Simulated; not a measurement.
**Li₂ThN₂: what a change does to the field gradients**

Base: an entry of the Crystallography Open Database (COD), ions relaxed with PBE at fixed cell.

```
Li Th N
1.0
     6.39800    0.00000    0.00000
    -3.19900    5.54083    0.00000
     0.00000    0.00000    5.54700
Li Th N
6 3 6
Direct
  0.36772 0.05701 0.58987
  0.94299 0.31071 0.58987
  0.68929 0.63228 0.58987
  0.63228 0.94299 0.41013
  0.05701 0.68929 0.41013
  0.31071 0.36772 0.41013
  0.00000 0.00000 0.00000
  0.33333 0.66667 0.97184
  0.66667 0.33333 0.02816
  0.33020 0.98842 0.22752
  0.01158 0.34178 0.22752
  0.65822 0.66980 0.22752
  0.66980 0.01158 0.77248
  0.98842 0.65822 0.77248
  0.34178 0.33020 0.77248
```

Sites (sets of like atoms) are named by element and the number of their first atom in this list.

Level of theory: DFT, PBE, plane waves and PAW, scalar-relativistic, 420 eV cutoff, Γ-centred 5×5×5 k-points, Fermi–Dirac smearing 0.02 eV.

Problem. Variant: z compressed by 1 %, ions at fixed fractional positions. What happens to the gradients (10²¹ V/m²)?

Solution. 

```tsv
site	atoms	V_zz base	η base	V_zz variant	η variant
Li	1, 2, 3, 4, 5, …	0.25	0.99	0.25	0.99
Th7	7	32.9	0.00	35.1	0.00
Th8	8, 9	35.2	0.00	37.4	0.00
N	10, 11, 12, 13, 14, …	-1.13	0.54	-1.11	0.48
```

The largest change of V_zz is on Th8, from 35.2 to 37.4. In per cent, |V_zz| changes by +6 to +7 on Th, -2 on N (all sites that start above 0.5).

Spin–orbit coupling is left out, which shifts gradients on Th by tens of per cent. With these PAW files V_zz is typically within 2 to 3 % of all-electron values, but misses above 10 % occur on Li.

Timing: of two timed runs behind this (inputs of 15 atoms), the shorter took 27 s of wall time and the longer 2.3 min, on one thread of Arm Neoverse V2. Launch command: `dft run input.yaml --threads 1 --pin off --max-ram 3072MiB --backend cpu --events-out ev --progress --plain --runs-dir out`. The hosts were shared, so the times are rough. The program was a development build.
